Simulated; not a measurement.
An unnamed-code run. Input:

Unnamed-code input:
```yaml
crystal:
  lattice:
    - [3.8944857358, 0.0, 0.0]
    - [0.0, 3.8944857358, 0.0]
    - [0.0, 0.0, 3.8944857358]
  atoms:
    - { symbol: Zn, position: [0.0, 0.0, 0.0] }
    - { symbol: Pt, position: [0.5, 0.5, 0.0] }
    - { symbol: Pt, position: [0.0, 0.5, 0.5] }
    - { symbol: Pt, position: [0.5, 0.0, 0.5] }
kpoints:
  mp_grid: { grid: [11, 11, 11] }
  band_path:
    path:
      - [[0.0, 0.0, 0.0], [0.0, 0.5, 0.0], [0.5, 0.5, 0.0], [0.0, 0.0, 0.0], [0.5, 0.5, 0.5], [0.0, 0.5, 0.0]]  # Γ-X-M-Γ-R-X
      - [[0.5, 0.5, 0.5], [0.5, 0.5, 0.0]]  # R-M
    npoints: 18
hamiltonian:
  xc: r2scan
  pseudopotentials: { kind: paw }
scf:
  n_extra_bands: 8
  convergence: { dr2_threshold: 0.0000000001 }
  occupations: { method: gaussian, width: 0.1 }
checkpoint: { write: metal.run }
output:
  forces: true
  stress: true
  eigenvalues: true
  cutoff_correction: 700 eV
  dos:
    e_range: [-15.0, 12.0]
    de: 0.05
    nscf_kmesh: { grid: [16, 16, 16] }
    projected: { site_lists: { cell: [Pt, Zn] } }
```

Output (shortened):

```
Pseudopotentials: kind: paw
Pseudopotential: Zn, paw, valence charge 12
Pseudopotential: Pt, paw, valence charge 18
Functional definition: r2SCAN
Crystal: 4 atoms, lattice volume = 59.068 Å³
Basis set: ecut = 500 eV, 1503 PW (Γ), exchange–correlation on 120×120×120 points (64 copies of the dense FFT grid, shifted against one another)
Bands: 41, of which v1, the nominal top of the filled ones, is band 33 counted from 1 (32 counted from 0)
Symmetry: 48 space group operations
Space group: Pm-3m (ITA 221), of the structure as read, at distance tolerance 3.9e-5 Å
k-points: 56 of 1331
PAW frozen core: Zn, regenerated for the run's functional
PAW frozen core: Pt, regenerated for the run's functional
Initial wavefunctions: pseudopotential atomic-orbital guess
Eigensolver: davidson
Functional: x = r2scan, c = r2scan; τ floored in thin density (d = 2e-4 eV/Å³)
SCF iter   1: F=—  HF=-40937.485501 eV  |F-HF|=—  |Δ(HF+E_count)|=         —  Δρ=1.54e-2  dr2=8.90e-2  dr2_τ=5.10e-2  ethr=1.77e-3  ⟨swp⟩=5.6  Hψ=8593  notcnv=0  defer=12
all-band conjugate gradients solve this SCF's bands
preconditioner: auto → Kerker (q_TF=auto, 2.779 Å⁻¹)
SCF iter   2: F=—  HF=-40937.498741 eV  |F-HF|=—  |Δ(HF+E_count)|=   1.32e-2  Δρ=5.45e-3  dr2=1.28e-2  dr2_τ=1.72e-3  ethr=1.35e-4  ⟨swp⟩=2.0  Hψ=4201  notcnv=0  defer=149
SCF iter   3: F=—  HF=-40937.499134 eV  |F-HF|=—  |Δ(HF+E_count)|=   3.93e-4  Δρ=3.78e-3  dr2=3.96e-3  dr2_τ=2.28e-4  ethr=1.94e-5  ⟨swp⟩=2.0  Hψ=3311  notcnv=0  defer=149
SCF iter   4: F=—  HF=-40937.498871 eV  |F-HF|=—  |Δ(HF+E_count)|=   2.63e-4  Δρ=1.01e-3  dr2=3.82e-4  dr2_τ=2.46e-5  ethr=6.00e-6  ⟨swp⟩=2.1  Hψ=2855  notcnv=0  defer=149
SCF iter   5: F=—  HF=-40937.499033 eV  |F-HF|=—  |Δ(HF+E_count)|=   1.62e-4  Δρ=3.24e-4  dr2=6.79e-5  dr2_τ=2.24e-6  ethr=5.78e-7  ⟨swp⟩=2.4  Hψ=3892  notcnv=0  defer=149
SCF iter   6: F=—  HF=-40937.499061 eV  |F-HF|=—  |Δ(HF+E_count)|=   2.77e-5  Δρ=9.26e-5  dr2=8.14e-6  dr2_τ=3.72e-7  ethr=1.03e-7  ⟨swp⟩=2.0  Hψ=3381  notcnv=0  defer=149
SCF iter   7: F=—  HF=-40937.499062 eV  |F-HF|=—  |Δ(HF+E_count)|=   1.23e-6  Δρ=4.07e-5  dr2=7.07e-7  dr2_τ=5.80e-8  ethr=1.23e-8  ⟨swp⟩=2.0  Hψ=3295  notcnv=0  defer=149
SCF iter   8: F=—  HF=-40937.499065 eV  |F-HF|=—  |Δ(HF+E_count)|=   2.59e-6  Δρ=9.40e-6  dr2=5.29e-8  dr2_τ=6.08e-9  ethr=1.07e-9  ⟨swp⟩=2.0  Hψ=3436  notcnv=0  defer=149
SCF iter  11: F=-40937.499065 eV  HF=-40937.499065 eV  |F-HF|=2.18e-11  |Δ(HF+E_count)|=  2.69e-10  Δρ=2.31e-7  dr2=3.52e-11  dr2_τ=2.62e-12  ethr=1.00e-12  ⟨swp⟩=9.0  Hψ=10354  notcnv=0
SCF 1 converged in 11 iterations: F = -40937.499065 eV  dr2 = 3.52e-11
NSCF: frozen V_eff on 110 k-points
NSCF: frozen V_eff on 165 k-points
SCF converged after 11 iterations
Free energy (F): -40937.499065 eV
Harris-Foulkes:  -40937.499065 eV  (|F-HF|=2.18e-11)
Internal energy: -40937.480397 eV  (E = F + TS)
E sigma→0 (E₀):  -40937.489731 eV
Entropy (-TS):   -0.018668 eV (-4.667 meV/atom)
Estimated correction to a cutoff of 700 eV: -0.006057 eV
Fermi energy:    20.322613 eV
--- Per-component energies (eV) ---
  E_band       = -420.920597
  E_kinetic    = 2046.526515
  E_local      = -6008.776761  (includes V_loc(G=0)·N_el)
  E_nonlocal   = 1222.798891
  E_hartree    = 2311.822180
  E_xc         = -876.096054
  E_vxc        = -1069.172522  (∫ρ·V_xc dr)
  E_paw        = -30289.817149  (= ΣΔE_a)
  E_vpaw       = -1303.980930  (= ΣTr[D̂ρ^β])
  E_aug_tail   = 0.000432  (compensation charges beyond the density's cutoff)
  E_vtau       = 68.039804  (kinetic-family band-sum trace: ∫τ·v_τ [+ j·A + Jᵃ·Aᵃ] dr)
  E_ewald      = -9343.061350
  E_core_change = -0.877102  (= ΣΔE_core)
  E_smearing   = -0.018668  (= −TS)
  E_closure    = 0.000000  (closes the sum)
  Σ components = -40937.499065   (vs F -40937.499065, Δ=0.00e0)
  [band-id]    e_kinetic+e_local+e_nonlocal+2·e_hartree+e_vxc+e_vpaw+e_augmentation_tail+e_vtau = -420.920210   (vs E_band -420.920597, Δ=3.88e-4)
--- Forces (eV/Å), atoms counted from 1 ---
  atom   1  Zn     0.00000000     0.00000000     0.00000000
  atom   2  Pt     0.00000000     0.00000000     0.00000000
  atom   3  Pt     0.00000000     0.00000000     0.00000000
  atom   4  Pt     0.00000000     0.00000000     0.00000000
  max |Σ_I F_I| component: 0.0 eV/Å
--- Stress (GPa, compression-positive) ---
       -0.000621       0.000000       0.000000
        0.000000      -0.000621       0.000000
        0.000000       0.000000      -0.000621
  P = ⅓ Tr σ = -0.0006 GPa (-0.006 kbar)
  The stress holds the Pulay correction. Without it, at fixed plane waves, as pw.x and ABINIT print it: P = -0.0731 GPa
  The stress includes an estimate of the error left by incomplete SCF convergence (largest component -0.0004 GPa).
--- Band table (eV; the first three rows and the last of 56) ---
  k-point 0: bands = ["-80.0920", "-80.0499", "-80.0499", "-33.9029", "-33.9029", "-33.9029", "-33.6353", "-33.6353", "-33.6353", "-33.5287", "-33.5287", "-33.5287", "9.8877", "12.6072", "12.6072", "12.8278", "12.8278", "12.8278", "12.9715", "14.8889", "14.8889", "14.8889", "15.5499", "15.5499", "18.3515", "18.3515", "18.3515", "19.4693", "19.4693", "20.5634", "21.1120", "21.1120", "21.1120", "21.6338", "21.6338", "21.6338", "27.7146", "28.8682", "28.8682", "30.8906", "30.8906"]
  k-point 1: bands = ["-80.0913", "-80.0506", "-80.0499", "-33.8988", "-33.8988", "-33.8959", "-33.6365", "-33.6365", "-33.6356", "-33.5367", "-33.5318", "-33.5318", "9.9985", "12.6359", "12.6449", "12.8465", "12.8579", "12.8579", "13.0449", "14.8848", "14.9268", "14.9268", "15.5004", "15.6029", "18.2158", "18.2158", "18.3143", "19.3465", "19.4655", "20.4627", "20.5063", "20.5063", "21.1123", "21.1268", "22.3608", "22.3608", "27.7043", "28.8452", "29.1269", "30.9714", "30.9714"]
  k-point 2: bands = ["-80.0891", "-80.0528", "-80.0499", "-33.8872", "-33.8872", "-33.8754", "-33.6402", "-33.6402", "-33.6364", "-33.5596", "-33.5400", "-33.5400", "10.3252", "12.7122", "12.7451", "12.8981", "12.9423", "12.9423", "13.2568", "14.8730", "15.0362", "15.0362", "15.3434", "15.7666", "17.8752", "17.8752", "18.2145", "18.9858", "19.4458", "19.7937", "19.7937", "20.0420", "20.1769", "21.1131", "23.4128", "23.4128", "27.1721", "28.7824", "30.3097", "30.9526", "30.9526"]
  k-point 55: bands = ["-80.0644", "-80.0636", "-80.0636", "-34.0522", "-33.8220", "-33.8212", "-33.8212", "-33.5900", "-33.5900", "-33.5106", "-33.5106", "-33.5098", "12.5163", "12.5422", "12.5422", "12.7881", "13.3665", "13.3665", "14.4641", "14.5508", "14.5508", "16.4171", "16.4171", "16.5002", "17.7796", "18.0870", "18.0870", "18.6577", "18.6577", "19.2110", "19.3605", "19.3605", "20.2180", "20.6212", "20.8548", "20.8548", "25.1718", "25.6834", "25.6834", "26.1230", "36.2334"]
  band table: 41 of 41 bands, residual norms ≤ 1.0e-3 eV
```

Cost: very roughly 80 core-seconds on shared cores.

The workflow started from a Materials Project entry (that database holds measured and hypothetical structures alike); the Crystallography Open Database files this formula in space group No. 221, but the cells were not matched. Whether it is the stable phase at ambient conditions was not checked. Symmetry was held in the r²SCAN relaxation; whether a distortion lowers the energy is not shown. No spin polarisation was allowed. Scalar-relativistic: spin–orbit coupling is off unless named, which matters more the heavier the elements.

Potentials: the later of the program's two PAW sets.

The unnamed code is a plane-wave DFT program.
